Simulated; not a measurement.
79Br NMR of the central transition in MgInBr3

Cell: an entry of the Crystallography Open Database (COD) whose atoms were relaxed with PBE, the cell held.

Space group Pnma (No. 62); a = 9.4395, b = 3.9538, c = 15.3744 Å.

| site | Wyckoff | site symmetry | x | y | z |
| --- | --- | --- | --- | --- | --- |
| Mg | 4c | .m. | 0.1617 | 0.2500 | 0.4451 |
| In | 4c | .m. | 0.4634 | 0.2500 | 0.6758 |
| Br9 | 4c | .m. | 0.2743 | 0.2500 | 0.2897 |
| Br13 | 4c | .m. | 0.0233 | 0.2500 | 0.6013 |
| Br17 | 4c | .m. | 0.6725 | 0.2500 | 0.4970 |

One atom of each set is listed.

Method: Kohn–Sham DFT, r2SCAN, plane waves and PAW, scalar-relativistic, 500 eV cutoff, Γ-centred 3×7×2 k-points, Fermi–Dirac smearing 0.02 eV.

79Br has I = 3/2 and Q = 308.7 mb (Pyykkö 2018); at 23.5 T its Larmor frequency is ν₀ = 251.5 MHz. Only the quadrupole interaction is simulated: positions count from each site's isotropic chemical shift, and shift anisotropy, dipolar and J coupling are left out.

Task: Simulate the second-order pattern (static powder, Gaussian broadening 200 kHz) of site Br17 (2 Mg at 2.67 Å, angle 95°).

Result: The calculation gives C_Q = -71.7 MHz and η = 0.51, so ν_Q = 35.8 MHz and the centre of gravity lies at -2207 ppm (-555 kHz).

(offset (kHz), height): (-2828.3, 0), (-2715.6, 2), (-2602.9, 15), (-2490.3, 34), (-2377.6, 41), (-2264.9, 43), (-2152.2, 44), (-2039.5, 46), (-1926.8, 48), (-1814.1, 50), (-1701.4, 52), (-1588.7, 54), (-1476.0, 57), (-1363.3, 61), (-1250.6, 65), (-1137.9, 71), (-1025.3, 80), (-912.6, 94), (-799.9, 100), (-687.2, 89), (-574.5, 79), (-461.8, 75), (-349.1, 72), (-236.4, 71), (-123.7, 70), (-11.0, 70), (101.7, 65), (214.4, 62), (327.1, 66), (439.7, 79), (552.4, 98), (665.1, 91), (777.8, 62), (890.5, 48), (1003.2, 43), (1115.9, 39), (1228.6, 31), (1341.3, 14), (1454.0, 2), (1566.7, 0)

Run time: the run behind this (20 atoms in its input) took 2.1 min of wall time on one thread of Intel Xeon Platinum 8375C (Ice Lake). Launch command: `dft run input.yaml --threads 1 --pin off --max-ram 3072MiB --backend cpu --events-out ev --progress --plain --runs-dir out`. The host was shared, and the program was a development build.
